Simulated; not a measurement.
In r²SCAN (plane waves, PAW), SiO₂ in the tetragonal phase (P4_32_12; Si on 4a, O on 8b) relaxes to a = 4.982 Å, c = 6.920 Å. Si has 4 nearest neighbours from 1.61 Å (tetrahedral); O has 2 nearest neighbours from 1.61 Å (bent). Its formation energy from the elements is -2.98 eV/atom, with no fitted shifts.

The Kohn–Sham gap is 6.35 eV (direct). The valence maximum lies at Γ and the conduction minimum at Γ. HSE06 on the same cell gives 7.51 eV. The electron mass is 0.53 mₑ (isotropic). The hole mass is 1.7, 2.0, 2.0 mₑ (principal values).

The bulk modulus is 15.0 GPa. The relaxed-ion elastic constants in GPa are C11 = 58.1, C12 = 4.4, C13 = -8.8, C33 = 46.8, C44 = 75.1, C66 = 27.7. The elastic constants imply a Debye temperature near 560 K. Perturbation theory gives ε∞ = 2.21 (xx = yy), 2.20 (zz). Letting the ions move raises it to ε0 = 4.00 (xx = yy), 3.79 (zz). Born charges are Si +3.34, O -1.67 e. Without the LO–TO term the highest mode at Γ lies at 1199 cm⁻¹. Bader charges are Si +3.37, O -1.68 e.

The first step of the workflow began from a Materials Project structure, measured or hypothetical; the Crystallography Open Database files this formula in space group No. 96, but the cells were not matched. It is not the phase usual at ambient conditions (space group No. 92, 152, 154). The r²SCAN relaxation kept the symmetry of its start; of distortions, only those at the zone centre were tested. The references are the lowest solids computed at this level, not always the standard phases (solids in place of the gases).

Potentials: the earlier of the program's two PAW sets. The files were generated under PBE; for other functionals the program regenerates the frozen cores, and for LDA and PBEsol the local potential too.
